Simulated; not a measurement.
CdTe (wurtzite, P6_3mc) at seven volumes, DFT-PBE with PAW potentials, shape and atoms relaxed at each. One row is withheld.

| V (Å³/atom) | P (GPa) | gap on the k-mesh (eV) |
|---|---|---|
| 33.005 | 4.12 | 0.90 |
| 34.093 | 2.51 | 0.81 |
| 35.181 | 1.14 | 0.71 |
| 36.269 | 0.00 | 0.62 |
| 37.357 | ? | ? |
| 38.445 | -1.77 | 0.44 |
| 39.534 | -2.45 | 0.36 |

**Question.** Fit the shown pressures and predict the withheld one.

**Answer.** P = (3/2)B₀(x^(7/2) − x^(5/2))[1 + (3/4)(B′ − 4)(x − 1)] with x = (V₀/V)^(2/3). Least squares on the six rows gives V₀ = 36.270 Å³/atom, B₀ = 34.9 GPa, B′ = 4.76. At V = 37.357, x = 0.9805 and P = -0.96 GPa. The run itself gave -0.96 GPa.

**Question.** Do the same for the gap.

**Answer.** A parabola in y = ln(V/V₀) gives E_g = 0.62 + (-3.0)y + (0)y² eV; at y = 0.0295 that is 0.53 eV. The run gave 0.53 eV.

The first step of the workflow began from a Materials Project structure, measured or hypothetical; the Crystallography Open Database copy checked does not list it. It is not the phase usual at ambient conditions (space group No. 216). The PBE relaxation kept the symmetry of its start; whether a distortion lowers the energy is not shown. Scalar-relativistic: spin–orbit coupling is off unless named, which matters more the heavier the elements.

Potentials: the later of the program's two PAW sets.
